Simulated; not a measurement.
A calculation with the unnamed code. Plane-wave DFT: natural occupations of the f shells on orthogonalised atomic orbitals at the end of the run, rising, by spin; atoms or cell relaxed as the task says.

```
cell
1.0
     6.2636    2.0879   -4.9076
    -2.0879    6.2636    4.9076
     2.0879   -6.2636    4.9076
Lu Gd Ir Si
3 2 5 15
Direct
  0.4021 0.8057 0.6017
  0.6029 0.2044 0.4056
  0.9989 0.0013 0.0020
  0.7974 0.6018 0.1997
  0.1983 0.3960 0.7972
  0.4000 0.1434 0.9496
  0.5937 0.5414 0.7425
  0.9921 0.3401 0.3426
  0.8034 0.9523 0.5507
  0.1982 0.7431 0.1452
  0.0022 0.5882 0.5864
  0.1970 0.9800 0.3828
  0.5974 0.7871 0.9806
  0.4043 0.3883 0.1826
  0.7998 0.1839 0.7838
  0.3008 0.3301 0.4324
  0.5005 0.7327 0.2315
  0.9001 0.5363 0.8343
  0.6904 0.1294 0.0285
  0.0974 0.9312 0.6327
  0.1020 0.4346 0.1320
  0.3002 0.8330 0.9338
  0.6999 0.6338 0.5351
  0.5001 0.2379 0.7323
  0.9022 0.0377 0.3379
```

Starting moments (μB): Gd number 1 7, Gd number 2 -7; others 0.

cell charge: 0 e
spin: collinear
scf start: atoms
lower state search: off
functional: PBE
wave cutoff: 420 eV
k mesh: 4, 4, 4
k shift: 0, 0, 0 mesh steps
gaussian smearing: 0.05 eV
task: relax cell and atoms

Q: How are the f shells occupied at the end?

A: 

```tsv
shell atom	shell element	shell spin	shell occupation 1 (e)	shell occupation 2 (e)	shell occupation 3 (e)	shell occupation 4 (e)	shell occupation 5 (e)	shell occupation 6 (e)	shell occupation 7 (e)
4	Gd	up	1	1	1	1	1	1	1
4	Gd	down	0.01	0.01	0.03	0.03	0.03	0.04	0.04
5	Gd	up	0.01	0.01	0.03	0.03	0.03	0.04	0.04
5	Gd	down	1	1	1	1	1	1	1
```

Caveats: Gd without a U keeps its half-filled shell, but its 4f levels lie too near the Fermi level; occupations loosely converged; open f or d shells may hold a state above the lowest.

A run of the PBE cell relaxation behind this (25 atoms in its input) took 13 min of wall time on 8 threads of Arm Neoverse V2, with a peak memory of 5.4 GiB. Command: `dft run input.yaml --threads 8 --pin off --max-ram 14336MiB --backend cpu --events-out ev --progress --plain --runs-dir out`. The host was shared, and the program was a development build.
